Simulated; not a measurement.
Input file for the program:

Input:
```yaml
crystal:
  lattice:
    - [5.9057599902, 0.0, 0.0]
    - [0.0, 6.8044889431, 0.0]
    - [0.0, 0.0, 5.5362058284]
  atoms:
    - { symbol: Zn, position: [0.5829390627, 0.8749880727, 0.9988924991] }
    - { symbol: Zn, position: [0.4170609373, 0.1250119273, 0.4988924991] }
    - { symbol: Zn, position: [0.9170609373, 0.3749880727, 0.4988924991] }
    - { symbol: Zn, position: [0.0829390627, 0.6250119273, 0.9988924991] }
    - { symbol: Sn, position: [0.5873727546, 0.3750164522, 0.9993126137] }
    - { symbol: Sn, position: [0.4126272454, 0.6249835478, 0.4993126137] }
    - { symbol: Sn, position: [0.9126272454, 0.8750164522, 0.4993126137] }
    - { symbol: Sn, position: [0.0873727546, 0.1249835478, 0.9993126137] }
    - { symbol: N, position: [0.582478594, 0.3740194723, 0.3782925939] }
    - { symbol: N, position: [0.417521406, 0.6259805277, 0.8782925939] }
    - { symbol: N, position: [0.917521406, 0.8740194723, 0.8782925939] }
    - { symbol: N, position: [0.082478594, 0.1259805277, 0.3782925939] }
    - { symbol: N, position: [0.580293367, 0.8760693756, 0.3734922933] }
    - { symbol: N, position: [0.419706633, 0.1239306244, 0.8734922933] }
    - { symbol: N, position: [0.919706633, 0.3760693756, 0.8734922933] }
    - { symbol: N, position: [0.080293367, 0.6239306244, 0.3734922933] }
kpoints:
  mp_grid: { grid: [5, 4, 5] }
basis: { xc_grid: 2 }
hamiltonian:
  xc: pbe
  pseudopotentials: { kind: paw }
scf:
  occupations: { method: gaussian, width: 0.01 }
relax:
  f_tol: 0.01
  max_steps: 60
  cell: { stress_tol: 0.015 }
output: { eigenvalues: true }
```

Output (shortened):

```
Pseudopotential: Zn, paw, valence charge 12
Pseudopotential: Sn, paw, valence charge 14
Pseudopotential: N, paw, valence charge 5
Functional definition: PBE
Crystal: 16 atoms, lattice volume = 222.476 Å³
Basis set: ecut = 420 eV, 4359 PW (Γ), exchange–correlation on 80×96×80 points (8 copies of the dense FFT grid, shifted against one another)
Bands: 88, of which v1, the nominal top of the filled ones, is band 72 counted from 1 (71 counted from 0)
Symmetry: 4 space group operations
Space group: Pna21 (ITA 33), of the structure as read, at distance tolerance 6.1e-5 Å
k-points: 27 of 100 (time reversal used)
SCF iter   1: F=—  HF=-40443.978351 eV  |F-HF|=—  |Δ(HF+E_count)|=         —  Δρ=1.32e-3  dr2=3.75e-3  ethr=1.77e-3  ⟨swp⟩=6.4  Hψ=10209  notcnv=0  defer=19
preconditioner: auto → Resta (q_TF=auto, 2.537 Å⁻¹)
SCF iter   2: F=—  HF=-40443.980468 eV  |F-HF|=—  |Δ(HF+E_count)|=   2.12e-3  Δρ=7.14e-4  dr2=6.24e-4  ethr=2.61e-6  ⟨swp⟩=2.8  Hψ=5217  notcnv=0  defer=248
SCF iter   3: F=—  HF=-40443.980869 eV  |F-HF|=—  |Δ(HF+E_count)|=   4.01e-4  Δρ=3.15e-4  dr2=1.62e-4  ethr=4.34e-7  ⟨swp⟩=2.6  Hψ=3876  notcnv=0  defer=248
SCF iter   4: F=—  HF=-40443.981019 eV  |F-HF|=—  |Δ(HF+E_count)|=   1.51e-4  Δρ=1.15e-4  dr2=2.55e-5  ethr=1.13e-7  ⟨swp⟩=2.0  Hψ=3592  notcnv=0  defer=248
SCF iter   5: F=—  HF=-40443.980970 eV  |F-HF|=—  |Δ(HF+E_count)|=   4.93e-5  Δρ=4.37e-5  dr2=4.07e-6  ethr=1.77e-8  ⟨swp⟩=2.0  Hψ=3433  notcnv=0  defer=248
SCF iter   6: F=—  HF=-40443.980971 eV  |F-HF|=—  |Δ(HF+E_count)|=   1.20e-6  Δρ=1.72e-5  dr2=6.89e-7  ethr=2.83e-9  ⟨swp⟩=2.0  Hψ=3297  notcnv=0  defer=248
SCF iter   7: F=—  HF=-40443.980972 eV  |F-HF|=—  |Δ(HF+E_count)|=   2.68e-7  Δρ=1.01e-5  dr2=1.62e-7  ethr=4.79e-10  ⟨swp⟩=2.0  Hψ=3338  notcnv=0  defer=248
SCF iter   8: F=-40443.980972 eV  HF=-40443.980972 eV  |F-HF|=1.02e-8  |Δ(HF+E_count)|=   2.72e-8  Δρ=2.67e-6  dr2=1.09e-8  ethr=6.94e-11  ⟨swp⟩=10.7  Hψ=10762  notcnv=0
SCF 1 converged in 8 iterations: F = -40443.980972 eV  dr2 = 1.09e-8
relax step   1: F+E_penalty+E_count = -40443.98097155 eV  Δ(F+E_penalty+E_count) = +0.000e0 eV  max|allowed force component| = 9.100e-4 eV/Å  Δτ_max = 0.0000 Å  P = +0.004 GPa  Ω = 222.476 Å³  (8 SCF iters, dr2 threshold 1.00e-7 eV, accepted)
Crystal: 16 atoms, lattice volume = 222.476 Å³
iter 1 solved again at ethr=1.02e-7 eV; its pass at ethr=3.10e-3 eV (dr2=1.47e-4 eV) is discarded
SCF iter   1: F=—  HF=-40443.981019 eV  |F-HF|=—  |Δ(HF+E_count)|=         —  Δρ=4.46e-6  dr2=1.99e-8  ethr=1.02e-7  ⟨swp⟩=4.2  Hψ=17307  notcnv=0
preconditioner: auto → Resta (q_TF=auto, 2.537 Å⁻¹)
SCF iter   2: F=—  HF=-40443.980972 eV  |F-HF|=—  |Δ(HF+E_count)|=   4.78e-5  Δρ=2.19e-6  dr2=8.38e-9  ethr=1.39e-11  ⟨swp⟩=4.0  Hψ=6509  notcnv=0
SCF iter   3: F=—  HF=-40443.980972 eV  |F-HF|=—  |Δ(HF+E_count)|=   1.56e-9  Δρ=1.34e-6  dr2=3.12e-9  ethr=5.82e-12  ⟨swp⟩=2.0  Hψ=3387  notcnv=0
SCF iter   4: F=—  HF=-40443.980972 eV  |F-HF|=—  |Δ(HF+E_count)|=   3.19e-9  Δρ=6.21e-7  dr2=6.83e-10  ethr=2.17e-12  ⟨swp⟩=2.0  Hψ=3772  notcnv=0
SCF iter   5: F=—  HF=-40443.980972 eV  |F-HF|=—  |Δ(HF+E_count)|=  1.67e-10  Δρ=3.36e-7  dr2=1.42e-10  ethr=1.00e-12  ⟨swp⟩=2.0  Hψ=3526  notcnv=0
SCF iter   6: F=—  HF=-40443.980972 eV  |F-HF|=—  |Δ(HF+E_count)|=  1.46e-11  Δρ=2.24e-7  dr2=6.53e-11  ethr=1.00e-12  ⟨swp⟩=1.0  Hψ=2376  notcnv=0
SCF iter   7: F=-40443.980972 eV  HF=-40443.980972 eV  |F-HF|=2.91e-11  |Δ(HF+E_count)|=  1.46e-11  Δρ=8.04e-8  dr2=9.81e-12  ethr=1.00e-12  ⟨swp⟩=5.1  Hψ=11329  notcnv=0
SCF 2 converged in 7 iterations: F = -40443.980972 eV  dr2 = 9.81e-12
relax step   2: F+E_penalty+E_count = -40443.98097156 eV  Δ(F+E_penalty+E_count) = -2.052e-9 eV  max|allowed force component| = 9.114e-4 eV/Å  Δτ_max = 0.0000 Å  P = +0.004 GPa  Ω = 222.476 Å³  stress off target by 7.11e-3 GPa  SCF on the basis re-selected at …
basis re-selected at this cell: Δ(F+E_penalty+E_count) = -2.052e-9 eV, ΔP = +0.000 GPa vs the last step
the relaxation is at rest under the 4 symmetry operations that the run kept from its start: a minimum is not shown …
SCF converged after 7 iterations
Free energy (F): -40443.980972 eV
Harris-Foulkes:  -40443.980972 eV  (|F-HF|=2.91e-11)
Internal energy: -40443.980972 eV  (E = F + TS)
E sigma→0 (E₀):  -40443.980972 eV
Fermi energy:    9.390397 eV
--- Per-component energies (eV) ---
  E_band       = -60.069056
  E_kinetic    = 2304.945434
  E_local      = -11495.513052  (includes V_loc(G=0)·N_el)
  E_nonlocal   = 2707.497038
  E_hartree    = 5411.513160
  E_xc         = -2547.974581
  E_vxc        = -1190.353512  (∫ρ·V_xc dr)
  E_paw        = -24905.263302  (= ΣΔE_a)
  E_vpaw       = -3209.670682  (= ΣTr[D̂ρ^β])
  E_aug_tail   = -0.000687  (compensation charges beyond the density's cutoff)
  E_ewald      = -11919.184982
  E_smearing   =  0.000000  (= −TS)
  E_closure    = 0.000000  (closes the sum)
  Σ components = -40443.980972   (vs F -40443.980972, Δ=0.00e0)
  [band-id]    e_kinetic+e_local+e_nonlocal+2·e_hartree+e_vxc+e_vpaw+e_augmentation_tail = -60.069141   (vs E_band -60.069056, Δ=-8.50e-5)
--- Forces (eV/Å), atoms counted from 1 ---
  atom   1  Zn    -0.00034658    -0.00005252     0.00020239
  atom   2  Zn     0.00034658     0.00005252     0.00020239
  atom   3  Zn     0.00034658    -0.00005252     0.00020239
  atom   4  Zn    -0.00034658     0.00005252     0.00020239
  atom   5  Sn    -0.00070290     0.00001948     0.00032784
  atom   6  Sn     0.00070290    -0.00001948     0.00032784
  atom   7  Sn     0.00070290     0.00001948     0.00032784
  atom   8  Sn    -0.00070290    -0.00001948     0.00032784
  atom   9  N     -0.00018250    -0.00028584    -0.00023207
  atom  10  N      0.00018250     0.00028584    -0.00023207
  atom  11  N      0.00018250    -0.00028584    -0.00023207
  atom  12  N     -0.00018250     0.00028584    -0.00023207
  atom  13  N     -0.00091141     0.00016047    -0.00029842
  atom  14  N      0.00091141    -0.00016047    -0.00029842
  atom  15  N      0.00091141     0.00016047    -0.00029842
  atom  16  N     -0.00091141    -0.00016047    -0.00029842
  max |Σ_I F_I| component: 1.06e-6 eV/Å
--- Stress (GPa, compression-positive) ---
       -0.001456       0.000000       0.000000
        0.000000       0.006748       0.000000
        0.000000       0.000000       0.007109
  P = ⅓ Tr σ = 0.0041 GPa (0.041 kbar)
--- Band table (eV; the first three rows and the last of 27) ---
  k-point 0: bands = ["-11.6437", "-11.6432", "-11.6357", "-11.6264", "-11.6183", "-11.5532", "-11.5467", "-11.4573", "-11.4570", "-11.4567", "-11.4556", "-11.4394", "-11.4056", "-11.3926", "-11.3818", "-11.3680", "-11.3641", "-11.3444", "-11.3434", …
  k-point 1: bands = ["-11.6431", "-11.6361", "-11.6358", "-11.6263", "-11.6177", "-11.5541", "-11.5411", "-11.4616", "-11.4585", "-11.4579", "-11.4563", "-11.4451", "-11.3984", "-11.3901", "-11.3779", "-11.3699", "-11.3618", "-11.3476", "-11.3450", …
  k-point 2: bands = ["-11.6411", "-11.6380", "-11.6260", "-11.6259", "-11.6047", "-11.5763", "-11.5131", "-11.4824", "-11.4612", "-11.4599", "-11.4543", "-11.4512", "-11.3841", "-11.3824", "-11.3730", "-11.3667", "-11.3591", "-11.3569", "-11.3500", …
  k-point 26: bands = ["-11.6549", "-11.6512", "-11.6359", "-11.6332", "-11.5691", "-11.5569", "-11.5249", "-11.5230", "-11.4603", "-11.4574", "-11.4289", "-11.4263", "-11.3970", "-11.3913", "-11.3823", "-11.3817", "-11.3494", "-11.3489", "-11.3408", …
--- Relaxed structure (1 steps of the walk, 1 accepted, 1 SCFs on fresh bases) ---
  F+E_penalty+E_count = -40443.98097156 eV   max|allowed force component| = 9.114e-4 eV/Å   (the final SCF, on the basis selected at the relaxed cell)
  cell:  # Å, volume = 222.4762 Å³
    - [5.9057599902, 0.0, 0.0]
    - [0.0, 6.8044889431, 0.0]
    - [0.0, 0.0, 5.5362058284]
  atoms:
    - { symbol: Zn, position: [0.5829390626999998, 0.8749880727, 0.9988924990999999] }
    - { symbol: Zn, position: [0.41706093729999993, 0.1250119273, 0.4988924991] }
    - { symbol: Zn, position: [0.9170609372999999, 0.3749880727, 0.4988924991] }
    - { symbol: Zn, position: [0.08293906269999998, 0.6250119273, 0.9988924990999999] }
    - { symbol: Sn, position: [0.5873727546, 0.3750164522, 0.9993126136999999] }
    - { symbol: Sn, position: [0.41262724539999995, 0.6249835478, 0.49931261369999996] }
    - { symbol: Sn, position: [0.9126272453999998, 0.8750164522, 0.49931261369999996] }
    - { symbol: Sn, position: [0.08737275459999999, 0.1249835478, 0.9993126136999999] }
    - { symbol: N, position: [0.5824785939999999, 0.3740194723, 0.3782925938999999] }
    - { symbol: N, position: [0.417521406, 0.6259805277, 0.8782925939] }
    - { symbol: N, position: [0.9175214059999999, 0.8740194723, 0.8782925939] }
    - { symbol: N, position: [0.082478594, 0.1259805277, 0.3782925938999999] }
    - { symbol: N, position: [0.580293367, 0.8760693756, 0.3734922933] }
    - { symbol: N, position: [0.41970663299999994, 0.12393062439999998, 0.8734922932999999] }
    - { symbol: N, position: [0.919706633, 0.3760693756, 0.8734922932999999] }
    - { symbol: N, position: [0.08029336699999999, 0.6239306244, 0.3734922933] }
```

Cost: around 100 core-seconds (rough) on shared cores.

Space group Pna2_1. The PBE relaxation kept the symmetry of its start. Scalar-relativistic: spin–orbit coupling is off unless named, which matters more the heavier the elements.

Potentials: the later of the program's two PAW sets.

The program is a plane-wave DFT code.
